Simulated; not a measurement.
ReSe$_{2}$:
```
CELL_PARAMETERS angstrom
      6.61240     0.00000     0.00000
      1.74188     1.21393    -6.51241
      3.35996     5.89842     0.00000
ATOMIC_POSITIONS crystal
  Re 0.74897 0.50816 0.31559
  Re 0.25103 0.49184 0.68441
  Re 0.19579 0.50283 0.29147
  Re 0.80421 0.49717 0.70853
  Se 0.86717 0.78795 0.38244
  Se 0.13283 0.21205 0.61756
  Se 0.38232 0.75507 0.34040
  Se 0.61768 0.24493 0.65960
  Se 0.11611 0.28106 0.10920
  Se 0.88389 0.71894 0.89080
  Se 0.61799 0.30761 0.13566
  Se 0.38201 0.69239 0.86434
```

Relaxed with r²SCAN+D4. Special points in fractions of this cell's reciprocal vectors: Γ (0.000, 0.000, 0.000); X (0.500, 0.000, 0.000); Y (0.000, 0.500, 0.000); Z (0.000, 0.000, 0.500); R (0.500, 0.500, 0.500); T (0.000, 0.500, 0.500); U (0.500, 0.000, 0.500); V (0.500, 0.500, 0.000).

Question: List the band energies nearest the valence-band maximum at these points for r²SCAN+D4 in a plane-wave PAW code.

Answer: In eV from the valence-band maximum; about four levels below and three above (degenerate sets whole), none deeper than 8.9 eV; points with the same levels are listed once.

| k | below | above |
|---|---|---|
| Γ | -0.59 -0.32 -0.21 -0.14 | 1.35 1.93 2.05 |
| X | -0.89 -0.60 -0.52 -0.43 | 1.52 1.52 1.61 |
| Y | -0.61 -0.51 -0.34 -0.04 | 1.20 1.90 1.91 |
| Z | -1.17 -0.80 -0.47 -0.24 | 1.36 1.77 1.79 |
| R | -0.86 -0.79 -0.54 -0.51 | 1.36 1.85 1.89 |
| T | -1.02 -0.53 -0.44 -0.28 | 1.54 1.57 1.81 |
| U | -0.98 -0.98 -0.66 -0.56 | 1.55 1.62 1.67 |
| V | -0.86 -0.77 -0.71 -0.44 | 1.46 1.67 1.74 1.75 |

Space group P-1. The workflow started from a Materials Project entry (that database holds measured and hypothetical structures alike); the Crystallography Open Database files this formula in space group No. 2, but the cells were not matched. Whether it is the stable phase at ambient conditions was not checked. Symmetry was held in the r²SCAN+D4 relaxation; whether a distortion lowers the energy is not shown. No spin polarisation was allowed. Spin–orbit coupling is left out wherever it is not named.

Potentials: the later of the program's two PAW sets.
